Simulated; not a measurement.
Cs2NaBiF6 in space group Fm-3m (No. 225; Cs on 8c, Na on 4b, Bi on 4a, F on 24e) at seven volumes, the unnamed program at the LDA level (PAW), the atoms relaxed in a fixed cubic cell at each. One row is withheld.

| V (Å³/atom) | P (GPa) | gap on the k-mesh (eV) |
|---|---|---|
| 16.188 | 5.52 | 4.87 |
| 16.721 | 3.29 | 4.88 |
| 17.255 | 1.49 | 4.90 |
| 17.789 | -0.01 | 4.91 |
| 18.322 | ? | ? |
| 18.856 | -2.20 | 4.92 |
| 19.390 | -3.00 | 4.91 |

Problem. Fit the shown pressures and predict the withheld one.

Solution. P = (3/2)B₀(x^(7/2) − x^(5/2))[1 + (3/4)(B′ − 4)(x − 1)] with x = (V₀/V)^(2/3). Least squares on the six rows gives V₀ = 17.787 Å³/atom, B₀ = 44.6 GPa, B′ = 5.78. At V = 18.322, x = 0.9804 and P = -1.21 GPa. The run itself gave -1.21 GPa.

Problem. Do the same for the gap.

Solution. A parabola in y = ln(V/V₀) gives E_g = 4.91 + (0.2)y + (-2)y² eV; at y = 0.0296 that is 4.91 eV. The run gave 4.92 eV.

The workflow started from a Materials Project entry (that database holds measured and hypothetical structures alike); the Crystallography Open Database files this formula in space group No. 225, but the cells were not matched. Its standing as an ambient phase is unchecked. The cell was relaxed with LDA under the symmetry of its start; of distortions, only those at the zone centre were tested. Spin–orbit coupling is left out wherever it is not named.

Potentials: the later of the program's two PAW sets.
